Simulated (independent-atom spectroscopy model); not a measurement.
Simulated: angle-resolved photoelectron peak ratio of a uniform film on a substrate, with effective attenuation lengths from TPP-2M inelastic mean free paths (nominal band gaps) corrected for elastic scattering by the single-scattering albedo, Dirac-Hartree-Slater cross sections, magic-angle geometry in the dipole approximation. Angles are from the surface normal. Film MoSe₂ (6.59 g/cm³) on SrTiO₃ (5.12 g/cm³), photon energy 1486.7 eV, peaks Mo 3p3/2 (film) and O 1s (substrate).

Attenuation lengths: 1.67 nm for the film peak in the film, 1.49 nm for the substrate peak in the film and 1.58 nm in the substrate.

Task: The model is R = R∞·[1 − exp(−d/(L_f cos θ))]/exp(−d/(L_s cos θ)), with L_f and L_s the lengths of the film and substrate peaks in the film, and R∞ = 0.6739 the ratio of the two bulk signals. How thick is the film?

```
emission angle (°)  film/substrate ratio
                 0                 0.772
                10                 0.789
                20                 0.847
                30                 0.961
                40                  1.17
                45                  1.34
                50                  1.58
                55                  1.96
```

Result: d = 1.2 nm. At normal emission 1 − exp(−d/L_f) = 0.512 and exp(−d/L_s) = 0.447, which gives R ≈ 0.772.
